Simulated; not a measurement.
According to the unnamed program at the HSE06 level (PAW), K2PtCl6 in the cubic phase (Fm-3m; K on 8c, Pt on 4a, Cl on 24e) relaxes to a = 9.938 Å. K has 12 nearest neighbours from 3.52 Å (cuboctahedral); Pt has 6 nearest neighbours from 2.32 Å (octahedral).

It is gapped at this level: 3.33 eV (direct). The valence maximum lies at X and the conduction minimum at X (3 equivalent valleys).

Bader charges are K +0.90, Pt +1.07, Cl -0.48 e.

A made-up cell: these elements were put on the sites of a structure type; the Crystallography Open Database files this formula in space group No. 225, but the cells were not matched. Its standing as an ambient phase is unchecked. The cell was relaxed with HSE06 under the symmetry of its start; whether a distortion lowers the energy is not shown. No spin polarisation was allowed. The hybrid was solved on a coarse mesh, the path and, where they were found, the r²SCAN edge points; its band edges are the extreme levels among these. Spin–orbit coupling is left out wherever it is not named.

Potentials: the later of the program's two PAW sets.
